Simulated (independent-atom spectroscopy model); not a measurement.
# Microprobe k-ratios of Ba₂Bi

Material: Ba₂Bi, density 5.798 g/cm³ (from a DFT-relaxed cell). k-ratios are calculated against notional pure-element standards by Monte Carlo with 8000 tracks; absorption is included, secondary fluorescence is not, and H to Be give no line.

Beam 25 keV at normal incidence, take-off angle 52.5°.

| line | mass share (%) | k-ratio | k / mass fraction | escaping fraction | mean depth (nm) |
| --- | --- | --- | --- | --- | --- |
| Ba Lα | 56.8 | 0.513 | 0.90 | 0.76 | 660 |
| Bi Mα | 43.2 | 0.372 | 0.86 | 0.58 | 720 |

Run: 0.99 s of CPU time on 1 thread of Intel(R) Xeon(R) Processor @ 2.60GHz (shared host), peak memory 0.87 GiB. The time includes the standards where they had not yet been cached.
